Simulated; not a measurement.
**Two-dimensional Al2O3, first-principles data**

Al2O3:
```yaml
crystal:
  lattice:
    - [5.78594, 0.00000, 0.00000]
    - [-2.89297, 5.01077, 0.00000]
    - [0.00000, 0.00000, 26.00000]
  atoms:
    - { symbol: Al, position: [0.66667, 0.33333, 0.50000] }
    - { symbol: Al, position: [0.33333, 0.66667, 0.50000] }
    - { symbol: O, position: [0.48285, 0.00000, 0.50000] }
    - { symbol: O, position: [0.00000, 0.48285, 0.50000] }
    - { symbol: O, position: [0.51715, 0.51715, 0.50000] }
```
The layer is periodic in x and y and isolated along z.

Method: the unnamed program at the r²SCAN+D4 level (PAW). Lattice and atoms are relaxed at this level; other levels are named.

Structure:

```json
{
 "In-plane lattice": "a = 5.786 Å",
 "distance_between_the_outermost_nuclei": "0.00 Å"
}
```

Electronic structure:

```json
{
 "band_gap": "4.29 eV (direct)",
 "valence_band_maximum": "at Γ",
 "conduction_band_minimum": "at Γ",
 "Ionisation potential (Kohn–Sham)": "6.02 eV",
 "Electron affinity (Kohn–Sham)": "1.73 eV",
 "Electron effective mass, in the valley at Γ": "0.73 mₑ",
 "Hole effective mass, in the valley at Γ": "1.3 mₑ",
 "HSE06 gap on the r²SCAN+D4 cell": "5.13 eV",
 "HSE06 ionisation potential": "6.85 eV"
}
```

Space group P-62m. The layer was typed in or built on a layer type; whether it exists free-standing was not checked. It is flat by the symmetry kept. The cell was relaxed with r²SCAN+D4 under the symmetry of its start; whether a distortion lowers the energy is not shown.

Potentials: the later of the program's two PAW sets.
